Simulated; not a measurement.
The geometry is COD entry 1539397, unchecked; take it as a test cell.

Input and log of a run on YIn: DFT, PBEsol, all-electron LAPW, scalar-relativistic.

Command: `dft run input.yaml --threads 1 --pin off --max-ram 3072MiB --backend cpu --events-out ev --progress --plain --runs-dir out` The run took 30 s on 1 thread of Arm Neoverse V1, with other jobs on the host, peak memory 0.38 GiB.

```yaml
crystal:
  lattice:
    - [3.81, 0.0, 0.0]
    - [0.0, 3.81, 0.0]
    - [0.0, 0.0, 3.81]
  atoms:
    - { symbol: "Y", position: [0.5, 0.5, 0.5] }
    - { symbol: In, position: [0.0, 0.0, 0.0] }
kpoints:
  mp_grid: { grid: [10, 10, 10] }
  band_path:
    path:
      - [0.0, 0.0, 0.0]
      - [0.0, 0.5, 0.0]
      - [0.5, 0.5, 0.0]
      - [0.0, 0.0, 0.0]
      - [0.5, 0.5, 0.5]
      - [0.0, 0.5, 0.0]
      - [0.5, 0.5, 0.5]
      - [0.5, 0.5, 0.0]
    npoints: 14
scf:
  occupations: { method: fermi_dirac, width: 0.03 }
hamiltonian:
  xc: pbesol
  pseudopotentials: { kind: all_electron, lapw: { basis_error: 0.0005 } }
output:
  forces: true
  stress: true
  eigenvalues: true
  populations: true
  dos: { projected: true, de: 0.2, e_range: [-14, 8] }
```

Output:

```
Y: projections on atomic orbitals take those of the free atom 1s2 2s2 2p6 3s2 3p6 3d10 4s2 4p6 4d1 5s2, of charge +0.00 (hamiltonian.pseudopotentials.projection_atoms)
In: projections on atomic orbitals take those of the free atom 1s2 2s2 2p6 3s2 3p6 3d10 4s2 4p6 4d10 5s2 5p1, of charge +0.00 (hamiltonian.pseudopotentials.projection_atoms)
LAPW: plane waves up to 6.779 Å⁻¹, error target 5.0e-4 eV per atom; small_component_spin mean_spin; Y in spheres of 1.608 Å, 27 of its electrons in bands, Dirac shells []; In in spheres of 1.691 Å, 21 of its electrons in bands, Dirac shells []
Engine: dft
Pseudopotentials: kind: all_electron
Pseudopotential: Y, LAPW, valence charge 27, Koelling and Harmon's equation, gaussian nucleus
Pseudopotential: In, LAPW, valence charge 21, Koelling and Harmon's equation, gaussian nucleus
Functional definition: PBEsol
  exchange = pbesol_x
  correlation = pbesol_c
Crystal: 2 atoms, lattice volume = 55.306 Å³
Basis set: ecut = 175.1009565008627 eV, 257 PW (Γ), exchange–correlation at level 2
Bands: 29, of which v1, the nominal top of the filled ones, is band 24 counted from 1 (23 counted from 0)
Symmetry: 48 space group operations
Space group: Pm-3m (ITA 221), of the structure as read, at distance tolerance 3.8e-5 Å
k-points: 56 of 1000
Non-local potential: Y, projectors of the file, none
Non-local potential: In, projectors of the file, none
Initial density: superposition of atomic densities (chi_scale 0.1, normalization cell, long waves kept (reshape's long-wave potential 0.00 eV rms))
Initial wavefunctions: plane waves of lowest kinetic energy (no species holds an atomic orbital)
Functional: x = pbesol(κ = 0.804, μ = 0.12345679012345678), c = pbesol(β = 0.046)
iter 1 solved again at ethr=1.53e-4 eV; its pass at ethr=1.00e-1 eV (dr2=7.34e-2 eV) is discarded
SCF iter   1: F=—  HF=-252040.465354 eV  |F-HF|=—  |Δ(HF+E_count)|=         —  Δρ=9.28e-3  dr2=7.37e-2  ethr=1.53e-4  ⟨swp⟩=2.9  Hψ=10195  notcnv=0
preconditioner: auto → Kerker (q_TF=auto, 2.665 Å⁻¹)  [metal: Δε(μ)=0.006 eV  Ē_g=15.768 eV  σ=0.030 eV  W_gap=0.05  n_scr=18 (ndim 8)  ℏωp=23.4 eV  f_vac=0.000  D(μ)=1.03/eV (n_scr^D=6)]
SCF iter   2: F=—  HF=-252040.375347 eV  |F-HF|=—  |Δ(HF+E_count)|=   9.00e-2  Δρ=7.27e-3  dr2=6.83e-2  ethr=1.53e-4  ⟨swp⟩=2.0  Hψ=5245  notcnv=0
SCF iter   3: F=—  HF=-252040.360155 eV  |F-HF|=—  |Δ(HF+E_count)|=   1.52e-2  Δρ=5.05e-3  dr2=3.45e-2  ethr=1.42e-4  ⟨swp⟩=2.0  Hψ=4888  notcnv=0
SCF iter   4: F=—  HF=-252040.356492 eV  |F-HF|=—  |Δ(HF+E_count)|=   3.66e-3  Δρ=2.64e-3  dr2=1.12e-2  ethr=7.20e-5  ⟨swp⟩=2.0  Hψ=5044  notcnv=0
iter 5 solved again at ethr=2.65e-7 eV; its pass at ethr=2.32e-5 eV (dr2=1.27e-4 eV) is discarded
SCF iter   5: F=—  HF=-252040.354970 eV  |F-HF|=—  |Δ(HF+E_count)|=   1.52e-3  Δρ=5.30e-4  dr2=1.27e-4  ethr=2.65e-7  ⟨swp⟩=2.0  Hψ=8407  notcnv=0
SCF iter   6: F=—  HF=-252040.354623 eV  |F-HF|=—  |Δ(HF+E_count)|=   3.47e-4  Δρ=2.68e-4  dr2=6.88e-5  ethr=2.65e-7  ⟨swp⟩=2.4  Hψ=5024  notcnv=0
SCF iter   7: F=—  HF=-252040.354588 eV  |F-HF|=—  |Δ(HF+E_count)|=   3.47e-5  Δρ=1.60e-4  dr2=2.09e-5  ethr=1.43e-7  ⟨swp⟩=2.0  Hψ=5001  notcnv=0
SCF iter   8: F=—  HF=-252040.354589 eV  |F-HF|=—  |Δ(HF+E_count)|=   5.97e-7  Δρ=2.86e-5  dr2=7.16e-7  ethr=4.35e-8  ⟨swp⟩=2.0  Hψ=5001  notcnv=0
SCF iter   9: F=—  HF=-252040.354588 eV  |F-HF|=—  |Δ(HF+E_count)|=   2.21e-7  Δρ=1.28e-5  dr2=1.21e-7  ethr=1.49e-9  ⟨swp⟩=2.0  Hψ=5001  notcnv=0
SCF iter  10: F=-252040.354588 eV  HF=-252040.354588 eV  |F-HF|=4.42e-9  |Δ(HF+E_count)|=   1.34e-8  Δρ=4.48e-6  dr2=1.78e-8  ethr=2.53e-10  ⟨swp⟩=2.0  Hψ=5001  notcnv=0
SCF 1 converged in 10 iterations: F = -252040.354588 eV  dr2 = 1.78e-8
NSCF: frozen V_eff on 99 k-points
SCF converged after 10 iterations
Free energy (F): -252040.354588 eV
Harris-Foulkes:  -252040.354588 eV  (|F-HF|=4.42e-9)
Internal energy: -252040.351517 eV  (E = F + TS)
E sigma→0 (E₀):  -252040.353053 eV
Entropy (-TS):   -0.003071 eV (-1.536 meV/atom)
Fermi energy:    13.016473 eV
--- Per-component energies (eV) ---
  E_band       = -3581.899173
  E_kinetic    = 262830.524103
  E_xc         = -7210.203974
  E_electrostatic = -507660.671646  (all electrons and nuclei)
  E_smearing   = -0.003071  (= −TS)
  E_closure    = 0.000000  (closes the sum)
  E_atoms      = -252031.375964  (free atoms, spherical and without spin; not in F)
  Σ components = -252040.354588   (vs F -252040.354588, Δ=0.00e0)
  Basis errors (estimates in eV, not in F): energy 1.1e-4 per atom: plane waves 9.4e-5 (4.8e-5 summed), levels above the bands 1.5e-50, relativity 1.3e-8, radial functions 1.3e-5, core shells 3.7e-8; eigenvalues (radial functions only) 7.0e-7; not estimated: angular momenta, meshes, grids; target (lapw.basis_error) 5.0e-4; muffin-tin radii Y 1.608 Å, In 1.691 Å
--- Forces (eV/Å), atoms counted from 1 ---
  atom   1  Y     -0.00000000     0.00000000    -0.00000000
  atom   2  In    -0.00000000     0.00000000     0.00000000
  max |Σ_I F_I| component: 1.82e-30 eV/Å
--- Stress (GPa, compression-positive) ---
       -4.499829       0.000000       0.000000
        0.000000      -4.499829       0.000000
        0.000000       0.000000      -4.499829
  P = ⅓ Tr σ = -4.4998 GPa (-44.998 kbar)
--- Band table (eV; the first three rows and the last of 56) ---
  k-point 0: bands = ["-268.2784", "-268.2784", "-268.2784", "-133.1497", "-133.1497", "-133.1497", "-133.1472", "-133.1472", "-102.1134", "-60.6281", "-60.6281", "-60.6281", "-30.0155", "-9.9541", "-9.9541", "-9.9541", "-1.3499", "-1.3499", "-1.2742", "-1.2742", "-1.2742", "5.0971", "12.6879", "12.6879", "15.8078", "15.8078", "15.8078", "16.2862", "16.2862"]
  k-point 1: bands = ["-268.2784", "-268.2784", "-268.2784", "-133.1497", "-133.1497", "-133.1497", "-133.1472", "-133.1472", "-102.1134", "-60.6281", "-60.6281", "-60.6281", "-30.0145", "-9.9724", "-9.9528", "-9.9528", "-1.3487", "-1.3386", "-1.2762", "-1.2762", "-1.2736", "5.2192", "12.5336", "12.7240", "15.2082", "15.2082", "15.4424", "16.2913", "16.9781"]
  k-point 2: bands = ["-268.2784", "-268.2784", "-268.2784", "-133.1497", "-133.1497", "-133.1497", "-133.1472", "-133.1472", "-102.1134", "-60.6282", "-60.6281", "-60.6281", "-30.0119", "-10.0200", "-9.9495", "-9.9495", "-1.3456", "-1.3091", "-1.2812", "-1.2812", "-1.2719", "5.5768", "11.8528", "12.8230", "14.5441", "14.5441", "15.2949", "16.3046", "17.9351"]
  k-point 55: bands = ["-268.2784", "-268.2784", "-268.2784", "-133.1497", "-133.1497", "-133.1497", "-133.1472", "-133.1472", "-102.1133", "-60.6285", "-60.6285", "-60.6285", "-29.9849", "-10.0949", "-10.0949", "-10.0949", "-1.3232", "-1.3232", "-1.3232", "-1.1646", "-1.1646", "10.3103", "10.6028", "10.6028", "10.6028", "16.4967", "16.4967", "16.4967", "17.5471"]
--- Löwdin populations: 2 sites ---
  site symbol       q [e]
     0      Y     38.4799
     1     In     49.4927
  spilling = 0.000312 (of n_electrons = 88.000000)
```
